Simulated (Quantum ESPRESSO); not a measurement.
Field gradients of LiHF₂ from PBE PAW (JTH datasets; density from pw.x of a modified build of Quantum ESPRESSO, gradients reconstructed from it by a script). The input of pw.x:

```
&CONTROL
  calculation = 'scf'
  prefix = 'x'
  pseudo_dir = './pseudo'
  outdir = './out'
  tprnfor = .true.
/
&SYSTEM
  ibrav = 0
  nat = 4
  ntyp = 3
  ecutwfc = 60
  ecutrho = 240
  occupations = 'fixed'
  nbnd = 13
/
&ELECTRONS
  conv_thr = 1e-11
/
ATOMIC_SPECIES
Li 6.940 Li.GGA_PBE-JTH.UPF
H 1.008 H.GGA_PBE-JTH.UPF
F 18.998 F.GGA_PBE-JTH.UPF
CELL_PARAMETERS angstrom
    1.466984880068     0.846964115404     4.366690000000
   -1.466984880068     0.846964115404     4.366690000000
    0.000000000000    -1.693928230809     4.366690000000
ATOMIC_POSITIONS crystal
Li     0.000000000000     0.000000000000     0.000000000000
H      0.500000000000     0.500000000000     0.500000000000
F      0.413307000000     0.413307000000     0.413307000000
F      0.586693000000     0.586693000000     0.586693000000
K_POINTS automatic
9 9 9 0 0 0
```
The geometry is a computed Materials Project entry, not a measured one. It is LiHF2 in R-3m; whether this form has been observed was not checked. Stability against distortions was not tested.

Vzz is the sum of three terms, each taken along its main axis: the smooth valence density, the ions (nucleus and frozen core) with the augmentation charges of all other spheres, and the all-electron minus smooth density in the atom's own sphere. The split hangs on the datasets.  Cores are frozen. Against all-electron runs on small test molecules, this scheme's |Vzz| missed by −3 to +1 % on H, −6 to +4 % (−29 % in KF) on F.

```tsv
site	smooth valence density	ions and other spheres	own sphere	Vzz (a.u.)
H (atom 2)	-2.209	2.309	(withheld)	(withheld)
F (atoms 3, 4)	-0.064	0.256	(withheld)	(withheld)
```

Problem. Fill in the missing entries.

Solution. 
- H (atom 2), own sphere: -0.007
- H (atom 2), Vzz (a.u.): 0.093
- F (atoms 3, 4), own sphere: 0.891
- F (atoms 3, 4), Vzz (a.u.): 1.083
